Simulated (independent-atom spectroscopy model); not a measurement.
Calculated thin-foil intensities (RBEB ionisation, xraylib yields and rates) for an ideal detector. Only a fixed set of main lines is modelled (Kα, Kβ; from Sc Lℓ, Lη, Lα, Lβ1-4,6,15, Lγ1-3; from Gd Mα and Mβ, which are rough), and Siegbahn partners within 80 eV are merged at their weighted mean. Lines under 0.5 % are left out. Conditions: 80 keV beam, spectrum up to 10 keV.

Problem. Every element of the compound shows at least one peak. Which elements are present, and in what ratio?

```
energy (keV)  relative intensity
       0.277                37.7
       0.678                 6.8
       0.693                 1.8
       0.776                78.0
       0.791                22.3
       0.866                 4.3
       1.348               100.0
       1.388                35.4
       5.943                 3.2
       6.716                74.0
       6.790                0.84
       6.925                78.1
       7.471                 6.1
       7.526                32.2
       7.635                0.74
       7.649                10.6
       7.653                 8.4
       7.910                12.5
       8.757                 5.7
       9.072                 3.5
```

In this model the signal per atom, relative to the largest, is 0.377 for the peak at 0.277, 0.781 for the peak at 6.925, 1.00 for the peak at 1.348.

Solution. HoCoC. Assignments: 0.277 C Kα1,2, 0.678 Co Lℓ, 0.693 Co Lη, 0.776 Co Lα1,2, 0.791 Co Lβ1, 0.866 Co Lβ3,4, 1.348 Ho Mα1,2, 1.388 Ho Mβ, 5.943 Ho Lℓ, 6.716 Ho Lα1,2, 6.790 Ho Lη, 6.925 Co Kα1,2, 7.471 Ho Lβ4, 7.526 Ho Lβ1, 7.635 Ho Lβ6, 7.649 Co Kβ1,3, 7.653 Ho Lβ3, 7.910 Ho Lβ2,15, 8.757 Ho Lγ1, 9.072 Ho Lγ2,3. Intensity over signal per atom gives C 37.7/0.377 ≈ 100, Co 78.1/0.781 ≈ 100, Ho 100.0/1.00 ≈ 100, in the ratio 1 : 1 : 1.
